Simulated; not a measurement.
The relaxed structure here is a generated cell of GePd2: the first start was made by placing the elements on the sites of a structure type, and the end was not matched to a known phase here, so it may be hypothetical.

One stationary structure of GePd2. Computed with r2SCAN (plane waves to 500 eV, PAW, scalar-relativistic).

```xyz
12
Lattice="0.0000 4.6184 4.6184 4.6184 0.0000 4.6184 4.6184 4.6184 0.0000" Properties=species:S:1:pos:R:3 pbc="T T T"
Ge     1.1546     1.1546     1.1546
Ge     1.1546     3.4638     3.4638
Ge     3.4638     1.1546     3.4638
Ge     3.4638     3.4638     1.1546
Pd     3.6147     3.6147     3.6147
Pd     3.6147     5.6220     5.6220
Pd     5.6220     3.6147     5.6220
Pd     5.6220     5.6220     3.6147
Pd     7.9312     7.9312     7.9312
Pd     7.9312     5.9239     5.9239
Pd     5.9239     7.9312     5.9239
Pd     5.9239     5.9239     7.9312
```

Task: Determine the symmetry and give the standard cell with its independent sites.

Result: Space group Fd-3m, origin choice 1 (No. 227); a = b = c = 9.2367 Å, α = β = γ = 90.00°

| atom | site | symmetry | x | y | z |
|---|---|---|---|---|---|
| Ge | 16d | .-3m | 0.6250 | 0.6250 | 0.6250 |
| Pd | 32e | .3m | 0.3587 | 0.3587 | 0.3587 |

This is the AFLOW prototype AB2_cF48_227_c_e (as in Ti2C).

Task: Give the shortest distances between elements (the closest pairs, up to four, under 3.6 Å).

Result: Ge–Pd 2.47 Å; Pd–Pd 2.84 Å; Ge–Ge 3.27 Å.

```yaml
volume_per_atom: 16.42 Å³
band_gap: no gap (metallic)
Density of states at the Fermi level: about 0.53 states/eV/atom (0.05 eV Fermi–Dirac broadening, 7×7×7 k-mesh)
```

No spin polarisation in the result.

The run could not lose the symmetry of its start: the end is stationary, and may be a saddle point rather than a minimum.
